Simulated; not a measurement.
Cs:
```yaml
crystal:
  lattice:
    - [0.00000, 3.63668, 3.63668]
    - [3.63668, 0.00000, 3.63668]
    - [3.63668, 3.63668, 0.00000]
  atoms:
    - { symbol: Cs, position: [0.00000, 0.00000, 0.00000] }
```

Relaxed with DFT-LDA with PAW potentials. Indices refer to the conventional cell of Fm-3m, a = b = c = 7.273 Å, α = β = γ = 90.00°.

Problem. Simulate the powder diffraction pattern (Cu Kα, λ = 1.54184 Å; lines above 1 %) up to 2θ = 90°.

Solution. Simulated powder pattern, Cu Kα, λ = 1.54184 Å (kinematic, ideal powder, no thermal factors, no anomalous dispersion; the 30 strongest lines at most, above 1 %, up to 2θ = 90°):

```
2θ (°)  d (Å)  I/Imax (%)          hkl
------  -----  ----------  -----------
21.16   4.199         100        (111)
24.48   3.637          53        (200)
34.89   2.572          42        (220)
41.16   2.193          52        (311)
43.08   2.100          15        (222)
50.17   1.818         7.3        (400)
55.03   1.669          22        (331)
56.59   1.626          20        (420)
62.56   1.485          15        (422)
66.84   1.400          16  (511)+(333)
73.68   1.286         4.7        (440)
77.67   1.229          16        (531)
78.98   1.212         9.7  (442)+(600)
84.19   1.150         6.7        (620)
88.06   1.109         6.1        (533)
89.35   1.097         6.0        (622)
```

The first step of the workflow began from a Materials Project structure, measured or hypothetical; the Crystallography Open Database files this formula in space group No. 225, but the cells were not matched. It is not the phase usual at ambient conditions (space group No. 229). Symmetry was held in the LDA relaxation; its stability against distortions is not shown here. Spin–orbit coupling is left out wherever it is not named.

Potentials: the later of the program's two PAW sets.
